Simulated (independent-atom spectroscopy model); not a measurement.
Model calculation of the specular X-ray reflectivity by Parratt recursion with Névot-Croce roughness and Henke factors; no beam divergence or background; θ is the grazing angle of incidence, not 2θ. Photon energy 6930.3 eV (λ = 1.7890 Å).

Problem. A film of Fe lies on InP (density 4.81 g/cm³, roughness 0.32 nm). What thickness, density and surface roughness give this curve?

(θ (°), log₁₀ R): (0.100, -0.01), (0.150, -0.01), (0.200, -0.01), (0.250, -0.02), (0.300, -0.02), (0.350, -0.06), (0.400, -0.23), (0.450, -0.68), (0.500, -1.42), (0.550, -1.71), (0.600, -1.61), (0.650, -1.68), (0.700, -1.92), (0.750, -2.29), (0.800, -2.62), (0.850, -2.60), (0.900, -2.50), (0.950, -2.51), (1.000, -2.65), (1.050, -2.92), (1.100, -3.24), (1.150, -3.34), (1.200, -3.21), (1.250, -3.13), (1.300, -3.17), (1.350, -3.33), (1.400, -3.60), (1.450, -3.87), (1.500, -3.88), (1.550, -3.73), (1.600, -3.66), (1.650, -3.70), (1.700, -3.86), (1.750, -4.14), (1.800, -4.40), (1.850, -4.36), (1.900, -4.20), (1.950, -4.12), (2.000, -4.16), (2.050, -4.33)

Solution. The curve was made with thickness 14.4 nm, density 6.91 g/cm³ and roughness 0.39 nm. In a fit the fringe spacing fixes the thickness, the fringe contrast, and the critical angle where the film's is the higher one, the density, and the decay at high angle the roughness. Three successive clear minima on this grid, from 1.15° to 1.8°, give λ/(2Δsin θ) ≈ 16 nm without a refraction correction.
